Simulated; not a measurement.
Crystals of one space group (Cmcm), with both elements on 4c sites and like axis ratios, relaxed and computed with an electronic-structure code at the r²SCAN level (PAW).

```tsv
crystal	a (Å)	V (Å³/atom)	spin order, net moment (μB/atom)	ΔH_f (eV/atom)
AlCo	2.672	12.47	ferromagnetic; net 0.61	-0.17
AlNi	2.640	12.19	moments vanished	-0.49
AlPd	2.796	14.79	not spin-polarised	-0.72
AlAg	2.851	16.77	not spin-polarised	0.08
```

Spin orders computed, not proven ground states: AlCo, Cmcm (Al on 4c, Co on 4c) ferromagnetic. Typed or built starts, not in the databases checked: AlCo, Cmcm (Al on 4c, Co on 4c); AlNi, Cmcm (Al on 4c, Ni on 4c); AlPd, Cmcm (Al on 4c, Pd on 4c); AlAg, Cmcm (Ag on 4c, Al on 4c). The two 4c sites are not equivalent, and AlAg has them exchanged: Al forms the zigzag chains there, whereas Co, Ni or Pd forms them in the other three. AlAg therefore differs from the rest in arrangement as well as in element. All four cells are hypothetical, and none is the usual ambient phase: AlCo and AlNi, for instance, take the CsCl structure. Began spin-polarised and lost the moments: AlNi, Cmcm (Al on 4c, Ni on 4c). All cells were relaxed under the symmetry of their starts (and spin orders); stability against distortions was not tested throughout. Named crystals with no word on spin ran without spin polarisation. Spin–orbit coupling is left out wherever it is not named.

Potentials: the earlier of the program's two PAW sets. The files were generated under PBE; for other functionals the program regenerates the frozen cores, and for LDA and PBEsol the local potential too.

Formation energies count from the lowest solids of the elements computed at the same level, not from gases.
